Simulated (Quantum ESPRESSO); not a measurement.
**Rb2GeF6: field gradients at the nuclei**

```yaml
crystal:
  lattice:
    - [5.81856, 0.00000, 0.00000]
    - [-2.90928, 5.03902, 0.00000]
    - [0.00000, 0.00000, 4.74975]
  atoms:
    - { symbol: Rb, position: [0.33333, 0.66667, 0.69847] }
    - { symbol: Rb, position: [0.66667, 0.33333, 0.30153] }
    - { symbol: Ge, position: [0.00000, 0.00000, 0.00000] }
    - { symbol: F, position: [0.85100, 0.14900, 0.78570] }
    - { symbol: F, position: [0.14900, 0.85100, 0.21430] }
    - { symbol: F, position: [0.85100, 0.70200, 0.78570] }
    - { symbol: F, position: [0.14900, 0.29800, 0.21430] }
    - { symbol: F, position: [0.29800, 0.14900, 0.78570] }
    - { symbol: F, position: [0.70200, 0.85100, 0.21430] }
```
Geometry: a computed entry of the Materials Project; it was not checked against measured cells. It is Rb2GeF6 in P-3m1; whether this form has been observed was not checked. Stability against distortions was not tested. Forces on the atoms reach 0.30 eV/Å at this level.

Principal values are ordered |Vxx| ≤ |Vyy| ≤ |Vzz|, η = (Vxx − Vyy)/Vzz, and C_Q = eQVzz/h is given by its size. Cores are frozen. Against all-electron runs on small test molecules, this scheme's |Vzz| missed by −6 to +4 % (−29 % in KF) on F. Rb, Ge had no test against all-electron runs.

Quadrupole moments taken as inputs (sizes, barn, from the tables of PySCF and pymatgen): ⁸⁵Rb 0.276, ⁷³Ge 0.196.

Q: What do the calculations give at each independent site (field gradients by a PBE PAW density (pw.x of a modified build of Quantum ESPRESSO, JTH datasets) with the all-electron reconstruction of Petrilli and co-workers, 22.5 Ha, k-mesh 5×5×5 through Γ)?

A: 
```
site                        site symmetry  Vzz (10²¹ V/m²)   η_Q  ∣C_Q∣ (MHz)
--------------------------  -------------  ---------------  ----  -----------
Rb (atoms 1, 2)                        3m             1.22  0.00  8.16 (⁸⁵Rb)
Ge (atom 3)                           -3m             1.01  0.00  4.81 (⁷³Ge)
F (atoms 4, 5, 6, 7, 8, 9)              m            13.83  0.08            –
```
